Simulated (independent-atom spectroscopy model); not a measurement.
Model calculation of the angle-resolved photoelectron peak ratio of a uniform film on a substrate, with effective attenuation lengths from TPP-2M inelastic mean free paths (nominal band gaps) corrected for elastic scattering by the single-scattering albedo, Dirac-Hartree-Slater cross sections, magic-angle geometry in the dipole approximation. Angles are from the surface normal. Film Ag (9.61 g/cm³) on Si (2.33 g/cm³), photon energy 1486.7 eV, peaks Ag 3d5/2 (film) and Si 2s (substrate).

Attenuation lengths: 1.31 nm for the film peak in the film, 1.53 nm for the substrate peak in the film and 2.75 nm in the substrate.

Question: The model is R = R∞·[1 − exp(−d/(L_f cos θ))]/exp(−d/(L_s cos θ)), with L_f and L_s the lengths of the film and substrate peaks in the film, and R∞ = 5.636 the ratio of the two bulk signals. How thick is the film?

```tsv
emission angle (°)	film/substrate ratio
0	1.56
10	1.58
20	1.67
30	1.82
40	2.09
45	2.29
50	2.55
55	2.92
```

Answer: d = 0.33 nm. At normal emission 1 − exp(−d/L_f) = 0.222 and exp(−d/L_s) = 0.805, which gives R ≈ 1.56.
